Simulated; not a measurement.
HfSi$_{2}$:
```cif
data_Hf4Si8
_chemical_formula_sum 'Si8 Hf4'
_space_group_name_H-M_alt 'Cmcm'
_space_group_IT_number 63
_space_group_name_Hall '-C 2c 2'
_cell_length_a 3.62103
_cell_length_b 14.24084
_cell_length_c 3.61146
_cell_angle_alpha 90.000
_cell_angle_beta 90.000
_cell_angle_gamma 90.000
loop_
_space_group_symop_operation_xyz
  'x, y, z'
  '-x, -y, -z'
  '-x, -y, z+1/2'
  'x, y, -z+1/2'
  'x, -y, -z'
  '-x, y, z'
  '-x, y, -z+1/2'
  'x, -y, z+1/2'
  'x+1/2, y+1/2, z'
  '-x+1/2, -y+1/2, -z'
  '-x+1/2, -y+1/2, z+1/2'
  'x+1/2, y+1/2, -z+1/2'
  'x+1/2, -y+1/2, -z'
  '-x+1/2, y+1/2, z'
  '-x+1/2, y+1/2, -z+1/2'
  'x+1/2, -y+1/2, z+1/2'
loop_
_atom_site_label
_atom_site_type_symbol
_atom_site_symmetry_multiplicity
_atom_site_Wyckoff_symbol
_atom_site_fract_x
_atom_site_fract_y
_atom_site_fract_z
_atom_site_occupancy
Si1 Si 4 c 0.00000 0.05520 0.25000 1
Si2 Si 4 c 0.00000 0.24991 0.75000 1
Hf1 Hf 4 c 0.00000 0.39528 0.25000 1
```
(The calculation used a cell of 6 atoms; values per cell refer to that cell.)

Relaxed with LDA.

Q: Decompose the optical modes at the zone centre into irreducible representations, and say which are infrared and Raman allowed.

A: Point group mmm: Γ_opt = 3Ag + 3B1g + 2B1u + 2B2u + 3B3g + 2B3u. Infrared: B1u, B2u, B3u. Raman: Ag, B1g, B3g.

Q: Assign frequencies (DFPT, DFT-LDA with PAW potentials).

A: B1g 118, B3g 118, Ag 163, B3u 191, B1u 195, B2u 204, B1g 294, B3g 302, Ag 303, B2u 318, B1u 329, Ag 334, B1g 337, B3u 341, B3g 449 cm⁻¹.

Subscripts of B labels follow the axes of the standard setting.

The LDA relaxation kept the symmetry of its start; of distortions, only those at the zone centre were tested. No spin polarisation was allowed. As this level gives no gap, phonon frequencies hold no LO–TO term and depend on the k-mesh and smearing (Fermi–Dirac, 0.1 eV here). Spin–orbit coupling is left out wherever it is not named.

Potentials: the later of the program's two PAW sets.
